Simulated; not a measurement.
YN:
```xyz
2
Lattice="0.0000 2.4410 2.4410 2.4410 0.0000 2.4410 2.4410 2.4410 0.0000" Properties=species:S:1:pos:R:3 pbc="T T T"
Y      0.0000     0.0000     0.0000
N      2.4410     2.4410     2.4410
```

Relaxed with HSE06. Special points in fractions of this cell's reciprocal vectors: Γ (0.000, 0.000, 0.000); X (0.500, 0.000, 0.500); U (0.625, 0.250, 0.625); K (0.375, 0.375, 0.750); L (0.500, 0.500, 0.500); W (0.500, 0.250, 0.750).

Question: List the band energies nearest the valence-band maximum at these points for HSE06 (plane waves, PAW).

Answer: In eV from the valence-band maximum; about four levels below and three above (degenerate sets whole), none deeper than 8.9 eV; points with the same levels are listed once.

```csv
k,below,above
Γ,0.00 0.00 0.00,4.32 4.32 4.32
X,-1.77 -0.46 -0.46,1.08 8.22 8.71
U,-2.39 -1.83 -1.46,3.51 7.72 8.56
L,-4.49 -2.48 -2.48,7.18 7.81 7.89 7.89
W,-2.38 -1.73 -1.73,5.22 5.22 8.78
```

Space group Fm-3m (rock salt). The cell was relaxed with HSE06 under the symmetry of its start. No spin polarisation was allowed. The hybrid was solved on a coarse mesh, the path and, where they were found, the r²SCAN edge points; its band edges are the extreme levels among these. Scalar-relativistic: spin–orbit coupling is off unless named, which matters more the heavier the elements.

Potentials: the earlier of the program's two PAW sets.
